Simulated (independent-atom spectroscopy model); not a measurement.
Model calculation of the angle-resolved photoelectron peak ratio of a uniform film on a substrate, with effective attenuation lengths from TPP-2M inelastic mean free paths (nominal band gaps) corrected for elastic scattering by the single-scattering albedo, Dirac-Hartree-Slater cross sections, magic-angle geometry in the dipole approximation. Angles are from the surface normal. Film TiO₂ (3.8 g/cm³) on Si (2.33 g/cm³), photon energy 1486.7 eV, peaks O 1s (film) and Si 2s (substrate).

Attenuation lengths: 1.80 nm for the film peak in the film, 2.41 nm for the substrate peak in the film and 2.75 nm in the substrate.

Question: The model is R = R∞·[1 − exp(−d/(L_f cos θ))]/exp(−d/(L_s cos θ)), with L_f and L_s the lengths of the film and substrate peaks in the film, and R∞ = 2.291 the ratio of the two bulk signals. How thick is the film?

| emission angle (°) | film/substrate ratio |
| --- | --- |
| 0 | 0.539 |
| 10 | 0.547 |
| 20 | 0.575 |
| 30 | 0.628 |
| 40 | 0.716 |
| 45 | 0.781 |
| 50 | 0.866 |
| 55 | 0.982 |

Answer: d = 0.40 nm. At normal emission 1 − exp(−d/L_f) = 0.199 and exp(−d/L_s) = 0.847, which gives R ≈ 0.539.
